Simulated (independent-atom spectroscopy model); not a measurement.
# Ion backscattering of Ca₅B₃N₆

Material: Ca₅B₃N₆, density 2.602 g/cm³ (from a DFT-relaxed cell). Calculated for a thin film: kinematic factor at the mean atomic weight, Rutherford cross section in the laboratory frame with L'Ecuyer screening, area = atoms × cross section. Energy loss, isotope splitting and nuclear resonances are left out, resolution is ideal, and atoms about as light as the ion give no peak.

Conditions: 2 MeV ⁴He ions, scattering angle 160°.

| energy (keV) | assignment | relative intensity | kinematic factor | cross section (b/sr) |
| --- | --- | --- | --- | --- |
| 442 | B | 2.9 | 0.2209 | 0.0261 |
| 639 | N | 12.8 | 0.3194 | 0.0574 |
| 1356 | Ca | 100.0 | 0.6779 | 0.539 |
